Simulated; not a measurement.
### Question
Na (dhcp (α-La type), space group No. 194) is relaxed with the unnamed program at the PBE+D3(BJ) level (PAW). What lattice parameters of the conventional cell result?

### Answer
a = 3.646 Å, c = 11.832 Å.

Space group P6_3/mmc (dhcp (α-La type)). The workflow started from a Materials Project entry (that database holds measured and hypothetical structures alike); the Crystallography Open Database files this formula in space group No. 194, but the cells were not matched. It is not the phase usual at ambient conditions (space group No. 229). The PBE+D3(BJ) relaxation kept the symmetry of its start; whether a distortion lowers the energy is not shown. The pairwise dispersion correction was not fitted to metals. Axis ratios of metals converge slowly with the k-mesh, so a and c are less sure than the volume.

Potentials: the later of the program's two PAW sets.
